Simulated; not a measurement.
## Guessed and relaxed cells of MoRu

A trial structure of MoRu was built thus: random cell by space group and Wyckoff sites (P4/nmm, No. 129). The dimensions are guesses.

POSCAR.start

```
Mo Ru
1.0
     3.93548    0.00000    0.00000
     0.00000    3.93548    0.00000
     0.00000    0.00000    3.93719
Mo Ru
2 2
Cartesian
  0.0000 0.0000 1.9686
  1.9677 1.9677 1.9686
  1.9677 0.0000 2.7249
  0.0000 1.9677 1.2123
```

Level of theory: DFT PBE, scalar-relativistic, plane waves, PAW. Cutoff 420 eV, Gaussian smearing, Γ-centred meshes. Cell and atoms relax first on a coarse mesh and then on a finer one. In between, the cell is made exact in the group found at 0.06 Å. In metals the finer mesh still leaves noise of several meV/atom or more. The steps can't lower the symmetry of their start. No spin polarisation in the relaxation; trial moments died out in a coarse test.

POSCAR.end

```
Mo Ru
1.0
     2.77301    0.00000    0.00000
     0.00000    2.77301    0.00000
     0.00000    0.00000    3.84910
Mo Ru
1 1
Direct
  0.00000 0.00000 0.50000
  0.50000 0.50000 0.00000
```

The symmetry goes from P4/nmm (No. 129) to P4/mmm (No. 123), and the primitive cell from 4 to 2 atoms. The end has the CuAu (L1_0) type. The volume per atom shrinks by 2.9 %, from 15.2 to 14.8 Å³. The shortest distance goes from 2.11 Å (Mo–Ru) to 2.75 Å (Mo–Ru). The energy falls by about 3.7 eV/atom (the start's value is from the coarse mesh). The end is written in a standard setting, so origin, axes and order of atoms can differ from the start's.

| Property | Result |
| --- | --- |
| Volume per atom | 14.80 Å³ |
| Density | 11.05 g/cm³ |
| Energy over the elements | +0.06 eV/atom |
| Gap on the 20×20×14 mesh of the 2-atom cell | 0 eV (a metal) |

Energies over the elements count from the elements' standard structures at the same level, with no fitted energy shifts. It can't be a ground state, since the elements alone are lower.

The last run used Gaussian smearing of 0.10 eV. Symmetry constrained the relaxation, so the result can be a saddle point.

Wall times with 2 to 4 atoms in the input, where recorded: PBE single point (2 runs), 2.6 to 5.8 s each; PBE cell relaxation (2 runs), 35 to 85 s each. They ran on one thread of Arm Neoverse V1. Launch command: `dft run input.yaml --threads 1 --pin off --max-ram 2560MiB --backend cpu --events-out ev --progress --plain --runs-dir out`. The times give a sense of scale, and aren't a controlled comparison. The hosts were shared, and the program was a development build.
